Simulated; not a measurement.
Harmonic vibrational thermodynamics of TiAl (L1₀ or tetragonal B2, P4/mmm) at fixed volume, plane-wave PAW PBEsol. The rows extrapolate the 0 K crystal and know nothing of melting or changes of phase.

```
T (K)  F_vib (meV/atom)  S (J/K per mol of atoms)  C_V (J/K per mol of atoms)
-----  ----------------  ------------------------  --------------------------
50           (withheld)                (withheld)                         2.5
100          (withheld)                       4.9                  (withheld)
200          (withheld)                (withheld)                        19.3
300                12.2                      23.9                        22.2
400               -16.1                      30.5                        23.3
600               -90.0                      40.2                        24.2
800              -180.8                      47.2                        24.5
1000             -284.5                      52.7                        24.7
```

Question: Complete the blanks.

Answer: 
- 50, S (J/K per mol of atoms): 0.8
- 50, F_vib (meV/atom): 44.9
- 200, F_vib (meV/atom): 32.8
- 200, S (J/K per mol of atoms): 15.5
- 100, F_vib (meV/atom): 43.5
- 100, C_V (J/K per mol of atoms): 10.4

The PBEsol relaxation kept the symmetry of its start. The run is not spin-polarised.

Potentials: the earlier of the program's two PAW sets. The files were generated under PBE; for other functionals the program regenerates the frozen cores, and for LDA and PBEsol the local potential too.
